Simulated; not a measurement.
**La3Ir, one structure, two calculations**

Cell: a Materials Project structure (computed, not necessarily an observed phase).

Space group Pnma (No. 62); a = 7.3900, b = 10.2425, c = 6.7258 Å.

```
site  Wyckoff  site symmetry       x       y       z
 La1       8d              1  0.6596  0.0687  0.3245
 La9       4c            .m.  0.5488  0.2500  0.8525
  Ir       4c            .m.  0.8751  0.2500  0.0654
```

One atom of each set is listed.

First run. Computed with an electronic-structure code: DFT, PBE, plane waves and PAW, scalar-relativistic, 420 eV cutoff, Γ-centred 4×3×5 k-points, Fermi–Dirac smearing 0.05 eV.

| site | V_zz (10²¹ V/m²) | η |
| --- | --- | --- |
| La1 | -4.79 | 0.76 |
| La9 | -9.29 | 0.83 |
| Ir | 21.3 | 0.14 |

Second run. The same atoms and settings, except that the functional is r2SCAN, the cutoff is 500 eV and the mesh is 5×4×5.

**Question.** Given the first result, estimate the second.

**Answer.** 

```csv
site,V_zz,η,change of V_zz
La1,-4.92,0.53,-0.13
La9,-8.93,0.89,+0.36
Ir,25.5,0.19,+4.23
```

The largest change of V_zz is on Ir, from 21.3 to 25.5. In per cent, |V_zz| changes by -4 to +3 on La, +20 on Ir (all sites that start above 2). Where |V_zz| stays above 0.1, η moves most on La1, from 0.76 to 0.53.

Spin–orbit coupling is left out, which by the program's warning shifts gradients at and beside heavy atoms such as Ir by some per cent, and by up to a factor of two.

Of two timed runs behind this (inputs of 16 atoms), the shorter needed 3 min of wall time and the longer 8.4 min, on one thread of Arm Neoverse V1. Launch command: `dft run input.yaml --threads 1 --pin off --max-ram 3072MiB --backend cpu --events-out ev --progress --plain --runs-dir out`. The hosts were shared, so the times are rough. The program was a development build.
